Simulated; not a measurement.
### Question
ZnPt (L1₀ or tetragonal B2, space group No. 123) is relaxed with the unnamed program at the r²SCAN level (PAW). What lattice parameters of the conventional cell result?

### Answer
a = 2.855 Å, c = 3.471 Å.

Space group P4/mmm (L1₀ or tetragonal B2). The workflow started from a Materials Project entry (that database holds measured and hypothetical structures alike); the Crystallography Open Database files this formula in space group No. 123, but the cells were not matched. Whether it is the stable phase at ambient conditions was not checked. Symmetry was held in the r²SCAN relaxation; its stability against distortions is not shown here. No spin polarisation was allowed. Axis ratios of metals converge slowly with the k-mesh, so a and c are less sure than the volume. Spin–orbit coupling is left out wherever it is not named.

Potentials: the later of the program's two PAW sets.
